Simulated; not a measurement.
Crystals of one structure type (zinc blende) and one family of elements, relaxed and computed with DFT-r²SCAN with PAW potentials.

```json
[
 {"crystal": "ZnS", "V (Å³/atom)": "19.56", "B₀ by P(V) fit (GPa)": "78.6"},
 {"crystal": "ZnSe", "V (Å³/atom)": "22.73", "B₀ by P(V) fit (GPa)": "?"},
 {"crystal": "CdS", "V (Å³/atom)": "25.38", "B₀ by P(V) fit (GPa)": "60.5"},
 {"crystal": "CdSe", "V (Å³/atom)": "28.84", "B₀ by P(V) fit (GPa)": "51.5"},
 {"crystal": "CdTe", "V (Å³/atom)": "35.25", "B₀ by P(V) fit (GPa)": "40.3"}
]
```

Fit a straight line to ln B₀ against ln V and predict the withheld value.

Least squares on the 4 shown rows: ln B₀ = -1.14 × ln V + (7.769), with a scatter of 1 %. For ZnSe this gives 67.2. The run itself gave 65.3, slightly below the line. With only four points and two fitted parameters, the scatter understates the uncertainty of a prediction, so a miss of this size doesn't show that ZnSe departs from the trend.

All cells were relaxed under the symmetry of their starts (and spin orders); stability against distortions was not tested throughout. Spin–orbit coupling is left out wherever it is not named.

Potentials: the later of the program's two PAW sets.
